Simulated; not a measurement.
KNbO₃:
```
KNbO3
1.0
    3.99622     0.00000     0.00000
    0.00000     3.99622     0.00000
    0.00000     0.00000     3.99622
K Nb O
1 1 3
Direct
  0.00000   0.00000   0.00000
  0.50000   0.50000   0.50000
  0.00000   0.50000   0.50000
  0.50000   0.50000   0.00000
  0.50000   0.00000   0.50000
```

Relaxed with r²SCAN. Special points in fractions of this cell's reciprocal vectors: Γ (0.000, 0.000, 0.000); X (0.000, 0.500, 0.000); M (0.500, 0.500, 0.000); R (0.500, 0.500, 0.500).

Problem. List the band energies nearest the valence-band maximum at these points for r²SCAN (plane waves, PAW).

Solution. In eV from the valence-band maximum; about four levels below and three above (degenerate sets whole), none deeper than 8.9 eV; points with the same levels are listed once.

```csv
k,below,above
Γ,-1.11 -1.11 -1.11 -0.68 -0.68 -0.68,1.95 1.95 1.95
X,-2.12 -1.55 -0.89 -0.89,2.06 4.57 4.57
M,-1.54 -1.45 -1.45 -0.04,4.60 4.60 5.68
R,-3.93 -3.93 -3.93 0.00 0.00 0.00,5.79 5.79 5.79
```

Space group Pm-3m (cubic perovskite). This is a known high-temperature phase of the composition, computed here at zero pressure and temperature. The r²SCAN relaxation kept the symmetry of its start. At this level the phase is dynamically unstable (imaginary phonons). The run is not spin-polarised. Spin–orbit coupling is left out wherever it is not named.

Potentials: the later of the program's two PAW sets.
